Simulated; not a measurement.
An input:

Input:
```yaml
crystal:
  lattice:
    - [2.2225581097, -3.7425535149, 0.0]
    - [2.2225581097, 3.7425535149, 0.0]
    - [0.0, 0.0, 4.4180560759]
  atoms:
    - { symbol: Ga, position: [0.6556199929, 0.3443800071, 0.4141130912] }
    - { symbol: Ga, position: [0.3443800071, 0.6556199929, 0.5858869088] }
    - { symbol: Ga, position: [0.8443800071, 0.1556199929, 0.9141130912] }
    - { symbol: Ga, position: [0.1556199929, 0.8443800071, 0.0858869088] }
kpoints:
  mp_grid: { grid: [11, 11, 9] }
basis: { xc_grid: 2 }
hamiltonian:
  xc: lda
  pseudopotentials: { paw: { folder: ./paw }, kind: paw }
scf:
  occupations: { method: gaussian, width: 0.1 }
relax:
  f_tol: 0.01
  max_steps: 60
  cell: { stress_tol: 0.015 }
output: { eigenvalues: true }
```

How many symmetry operations and irreducible k-points will the run report?

8 operations, 180 of 1089 k-points.

With a cutoff of 420 eV, how many plane waves at Γ?

1473.

It took around 100 core-seconds (rough) on shared server cores.

Space group Cmce (α-Ga). Symmetry was held in the LDA relaxation.

Potentials: the earlier of the program's two PAW sets. The files were generated under PBE; for other functionals the program regenerates the frozen cores, and for LDA and PBEsol the local potential too.

The program is a plane-wave DFT code.
